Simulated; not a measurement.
PbF₂ (fluorite, space group No. 225) under volume change, DFT-HSE06 with PAW potentials, scaled uniformly.

```
V (Å³/atom)  E − E(relaxed) (meV/atom)     P (GPa)
-----------  -------------------------  ----------
15.993                            38.1        8.44
16.520                            15.9        5.13
17.047                             3.8        2.35
17.574                             0.0        0.01
18.102                      (withheld)  (withheld)
18.629                      (withheld)  (withheld)
19.156                            26.8       -5.01
```

Fill in the missing entries.


- 18.629, E − E(relaxed) (meV/atom): 12.6
- 18.629, P (GPa): -3.62
- 18.102, E − E(relaxed) (meV/atom): 3.3
- 18.102, P (GPa): -1.96

What does a third-order Birch–Murnaghan fit give for V₀, B₀ and B′?

V₀ = 17.58 Å³/atom, B₀ = 71.4 GPa, B′ = 4.7.

Space group Fm-3m (fluorite). Symmetry was held in the HSE06 relaxation. Spin–orbit coupling is left out wherever it is not named.

Potentials: the later of the program's two PAW sets.
